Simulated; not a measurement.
A starting guess for Nb:

```xyz
1
Lattice="-1.5622 1.5622 1.8746 1.5622 -1.5622 1.8746 1.5622 1.5622 -1.8746" Properties=species:S:1:pos:R:3 pbc="T T T"
Nb     0.0000     0.0000     0.0000
```

Q: What pressure does the unnamed program at the PBEsol level (PAW) find here?

A: -5.3 GPa.

Q: Cell and atoms are relaxed under the start's symmetry. What changes?

A: The volume shrinks by 4.1 % and the energy changes by -159 meV/atom; space group Im-3m (from I4/mmm). Structure at the end of this first relaxation, on a 15×15×15 k-mesh:
```xyz
1
Lattice="-1.6371 1.6371 1.6371 1.6371 -1.6371 1.6371 1.6371 1.6371 -1.6371" Properties=species:S:1:pos:R:3 pbc="T T T"
Nb     0.0000     0.0000     0.0000
```

Symmetry was held in the PBEsol relaxation. No spin polarisation was allowed.

Potentials: the earlier of the program's two PAW sets. The files were generated under PBE; for other functionals the program regenerates the frozen cores, and for LDA and PBEsol the local potential too.
